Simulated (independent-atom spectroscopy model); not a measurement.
Simulated: angle-resolved photoelectron peak ratio of a uniform film on a substrate, with effective attenuation lengths from TPP-2M inelastic mean free paths (nominal band gaps) corrected for elastic scattering by the single-scattering albedo, Dirac-Hartree-Slater cross sections, magic-angle geometry in the dipole approximation. Angles are from the surface normal. Film BN (1.9 g/cm³) on SiC (3.21 g/cm³), photon energy 1253.6 eV, peaks N 1s (film) and C 1s (substrate).

Attenuation lengths: 2.36 nm for the film peak in the film, 2.63 nm for the substrate peak in the film and 1.93 nm in the substrate.

Problem. The model is R = R∞·[1 − exp(−d/(L_f cos θ))]/exp(−d/(L_s cos θ)), with L_f and L_s the lengths of the film and substrate peaks in the film, and R∞ = 2.098 the ratio of the two bulk signals. How thick is the film?

```csv
emission angle (°),film/substrate ratio
0,0.737
10,0.750
20,0.791
30,0.869
40,1.00
45,1.10
50,1.24
55,1.42
```

Solution. d = 0.73 nm. At normal emission 1 − exp(−d/L_f) = 0.266 and exp(−d/L_s) = 0.757, which gives R ≈ 0.737.
